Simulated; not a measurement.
Relaxed-ion elastic tensor of Si2Ni in space group P6/mmm (No. 191; Ni on 1a, Si on 2d) in GPa (Voigt order), plane-wave PAW PBEsol; density 5.01 g/cm³, 12.70 Å³ per atom.

```json
[
 {"": "1", "1": "130", "2": "220", "3": "78.9", "4": "0.0", "5": "0.0", "6": "0.0"},
 {"": "2", "1": "220", "2": "130", "3": "78.9", "4": "0.0", "5": "0.0", "6": "0.0"},
 {"": "3", "1": "78.9", "2": "78.9", "3": "317", "4": "0.0", "5": "0.0", "6": "0.0"},
 {"": "4", "1": "0.0", "2": "0.0", "3": "0.0", "4": "-62.7", "5": "0.0", "6": "0.0"},
 {"": "5", "1": "0.0", "2": "0.0", "3": "0.0", "4": "0.0", "5": "-62.7", "6": "0.0"},
 {"": "6", "1": "0.0", "2": "0.0", "3": "0.0", "4": "0.0", "5": "0.0", "6": "-45.0"}
]
```

Task: Is the crystal mechanically stable?

Result: No: the smallest eigenvalue of C is -89.9 GPa.

The cell is a constructed one: a structure type filled with these elements; neither database checked (COD, Materials Project) lists it. It is not the phase usual at ambient conditions (space group No. 225). The cell was relaxed with PBEsol under the symmetry of its start. At this level the phase is dynamically unstable (imaginary phonons). The workflow began spin-polarised and lost its moments. A crystal of weakly bound units computed without a dispersion correction: the cell and the soft elastic constants depend strongly on that. As this level gives no gap, shear constants depend on the k-mesh and smearing (Fermi–Dirac, 0.1 eV here). On the denser mesh and wider smearing of the elastic run this cell carries a stress of 0.8 GPa.

Potentials: the earlier of the program's two PAW sets. The files were generated under PBE; for other functionals the program regenerates the frozen cores, and for LDA and PBEsol the local potential too.
